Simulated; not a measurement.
CdSe and its competing phases

Level of theory: DFT PBE, scalar-relativistic, plane waves, PAW. Settings: cutoff 420 eV, Γ-centred meshes spaced at most about 0.3 Å⁻¹, and about 0.25 Å⁻¹ or finer for metals (2π included), Gaussian smearing. No spin polarisation.

Formation energies are uncorrected and refer to the elements' standard structures at the same level.

These are static total energies at zero pressure. The reference form of Se is held partly by dispersion forces, which this level lacks.

The competitors are the elements and 2 reference phases of this chemical system (from databases or known types: CdSe, CdSe2), relaxed at the same level; other known phases may be missing.

The candidate was reached from: random cell.

```yaml
crystal:
  lattice:
    - [3.55686, 0.00000, 0.00000]
    - [0.00000, 3.55686, 0.00000]
    - [0.00000, 0.00000, 3.55686]
  atoms:
    - { symbol: Cd, position: [0.50000, 0.50000, 0.50000] }
    - { symbol: Se, position: [0.00000, 0.00000, 0.00000] }
```

Q: Is it stable, and against what?

A: Not the lowest form: another structure of the same formula lies lower. Its formation energy is -0.030 eV/atom. The lowest competing phase at this composition is this:

```json
{"phase": "CdSe", "space group": "F-43m (No. 216)", "source": "Materials Project", "share of atoms": "1.0000", "ΔE_f (eV/atom)": "-0.633"}
```

The candidate lies 0.60 eV/atom above this phase. The candidate matches no cell in the subsets of the Crystallography Open Database and the Materials Project at hand. A phase this far over the hull is unlikely to be made. The Crystallography Open Database lists this formula in another space group (No. 186). It has the caesium chloride type.
